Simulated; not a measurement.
Cs3Sb in space group Fm-3m (No. 225; Cs on 8c, Cs on 4b, Sb on 4a) at seven volumes, the unnamed program at the r²SCAN level (PAW), scaled uniformly. One row is withheld.

```csv
V (Å³/atom),P (GPa)
44.569,1.38
46.039,0.84
47.508,0.38
48.977,0.00
50.446,?
51.916,-0.60
53.385,-0.83
```

### Question
Fit the shown pressures and predict the withheld one.

### Answer
P = (3/2)B₀(x^(7/2) − x^(5/2))[1 + (3/4)(B′ − 4)(x − 1)] with x = (V₀/V)^(2/3). Least squares on the six rows gives V₀ = 48.970 Å³/atom, B₀ = 11.8 GPa, B′ = 4.67. At V = 50.446, x = 0.9804 and P = -0.33 GPa. The run itself gave -0.32 GPa.

The workflow started from a Materials Project entry (that database holds measured and hypothetical structures alike); the Crystallography Open Database copy checked does not list it. Its standing as an ambient phase is unchecked. The r²SCAN relaxation kept the symmetry of its start; whether a distortion lowers the energy is not shown. Spin–orbit coupling is left out wherever it is not named.

Potentials: the later of the program's two PAW sets.
